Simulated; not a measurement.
# Run, CdClO4

The input, for the program (plane waves, PAW):

```yaml
crystal:
  lattice:
    - [0.0, 3.55914, 3.55914]
    - [3.55914, 0.0, 3.55914]
    - [3.55914, 3.55914, 0.0]
  atoms:
    - { symbol: Cd, position: [0.5, 0.5, 0.5] }
    - { symbol: Cl, position: [0.0, 0.0, 0.0] }
    - { symbol: O, position: [0.127, 0.127, 0.127] }
    - { symbol: O, position: [0.619, 0.127, 0.127] }
    - { symbol: O, position: [0.127, 0.127, 0.619] }
    - { symbol: O, position: [0.127, 0.619, 0.127] }
  symmetry: { tolerance: 0.0003 }
kpoints:
  mp_grid: { grid: [6, 6, 6], shift: [0, 0, 0] }
  band_path:
    path:
      - [0.0, 0.0, 0.0]
      - [-0.5, -0.5, 0.0]
      - [-0.375, -0.375, 0.25]
      - [-0.375, 0.0, 0.375]
      - [0.0, 0.0, 0.0]
      - [0.0, 0.0, 0.5]
      - [-0.5, -0.25, 0.25]
      - [-0.5, -0.5, 0.0]
    npoints: 10
magnetization:
  spin_polarized: false
scf:
  occupations: { method: cold, width: 0.0154 }
  lower_state_search: "off"
  max_iter: 200
hamiltonian:
  pseudopotentials: { kind: paw }
  xc: r2scan
basis:
  ecutwfc: 500
  fft_grid_basis: typed
output:
  forces: true
  stress: true
  eigenvalues: true
  bader: true
  populations: true
  elf: true
  write_potential: true
  volumetric_format: npy
  dos:
    e_range: [-12, 8]
    de: 0.05
    projected: { site_lists: { Cd: [Cd], Cl: [Cl], O: [O] } }
  write_density: true
checkpoint:
  read: saved_state
```

Command:

```sh
dft run input.yaml --threads 2 --pin off --max-ram 5120MiB --backend cpu --events-out ev --progress --plain --runs-dir out
```

The saved state is an earlier solution for the same cell, perhaps on another mesh. 

Output (shortened):

```
Free energy (F): -11614.0112 eV
Harris-Foulkes:  -11614.0112 eV  (|F-HF|=3.70e-9)
Internal energy: -11614.0107 eV  (E = F + TS)
E sigma→0 (E₀):  -11614.0110 eV
Entropy (-TS):   -0.0006 eV (-0.094 meV/atom)
Fermi energy:    6.7606 eV
--- Per-component energies (eV) ---
  E_band       = -712.7267
  E_kinetic    = 1366.2105
  E_local      = -5658.0147  (includes V_loc(G=0)·N_el)
  E_nonlocal   = 252.9086
  E_hartree    = 2387.6480
  E_xc         = -559.4037
  E_vxc        = -797.1994  (∫ρ·V_xc dr)
  E_paw        = -5411.4449  (= ΣΔE_a)
  E_vpaw       = -704.9980  (= ΣTr[D̂ρ^β])
  E_aug_tail   = 0.0040  (compensation charges beyond the density's cutoff)
  E_vtau       = 53.0644  (kinetic-family band-sum trace: ∫τ·v_τ [+ j·A + Jᵃ·Aᵃ] dr)
  E_ewald      = -3991.0896
  E_core_change = -0.8289  (= ΣΔE_core)
  E_smearing   = -0.0006  (= −TS)
--- Forces (eV/Å), atoms counted from 1 ---
  atom   1  Cd     0.0000     0.0000     0.0000
  atom   2  Cl     0.0000     0.0000     0.0000
  atom   3  O     -2.4716    -2.4716    -2.4716
  atom   4  O     -2.4716     2.4716     2.4716
  atom   5  O      2.4716     2.4716    -2.4716
  atom   6  O      2.4716    -2.4716     2.4716
--- Stress (GPa, compression-positive) ---
       -9.4578       0.0000       0.0000
        0.0000      -9.4578       0.0000
        0.0000       0.0000      -9.4578
  P = ⅓ Tr σ = -9.4577 GPa (-94.577 kbar)
--- Löwdin populations: 6 sites ---
  site symbol       q [e]
     0     Cd     19.1152
     1     Cl      4.6728
     2      O      6.6422
     3      O      6.6422
     4      O      6.6422
     5      O      6.6422
  spilling = 0.0126 (of n_electrons = 51.0000)
--- Bader charges: 6 sites ---
  site symbol  charge [e]  shift [e]
     0     Cd      0.9139     0.0000
     1     Cl      1.9006     0.0052
     2      O     -0.7036     0.0013
     3      O     -0.7036     0.0013
     4      O     -0.7036     0.0013
     5      O     -0.7036     0.0013
```

Origin: a known structure type with other elements, at an estimated volume, so it need not be a known compound. Caveats: many states at the Fermi level without spin polarisation, so a magnetic state may lie lower; atoms or cell far from equilibrium.

The run behind this (6 atoms in its input) took 20 s of wall time on 2 threads (processor not recorded). The program was a development build.
